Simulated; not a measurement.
The relaxed structure here is a generated cell of Be: the first start was made by placing the elements on the sites of a structure type, and the end was not matched to a known phase here, so it may be hypothetical. Known forms of Be include space group No. 194.

The end point of a relaxation of Be. Space group Im-3m (No. 229), bcc (W type). Method: r2SCAN (plane waves to 500 eV, PAW, scalar-relativistic).

```cif
data_Be2
_chemical_formula_sum 'Be2'
_space_group_name_H-M_alt 'Im-3m'
_space_group_IT_number 229
_space_group_name_Hall '-I 4 2 3'
_cell_length_a 2.49959
_cell_length_b 2.49959
_cell_length_c 2.49959
_cell_angle_alpha 90.000
_cell_angle_beta 90.000
_cell_angle_gamma 90.000
loop_
_atom_site_label
_atom_site_type_symbol
_atom_site_symmetry_multiplicity
_atom_site_Wyckoff_symbol
_atom_site_fract_x
_atom_site_fract_y
_atom_site_fract_z
_atom_site_occupancy
Be1 Be 2 a 0.00000 0.00000 0.00000 1
```
(The calculation used a cell of 1 atom; values per cell refer to that cell.)

| Item | Value |
|---|---|
| Volume per atom | 7.81 Å³ |
| Density | 1.92 g/cm³ |
| Band gap | zero (metallic) |
| Density of states at the Fermi level | about 0.074 states/eV/atom (0.05 eV Fermi–Dirac broadening, 26×26×26 k-mesh) |
| Shortest distances | Be–Be 2.16 Å |
| k-mesh | 26×26×26 |

No spin polarisation in the result.

The run could not lower the symmetry of its start; a shaken copy of this end point relaxes with r2SCAN to P6₃/mmc (No. 194), 0.10 eV/atom lower.
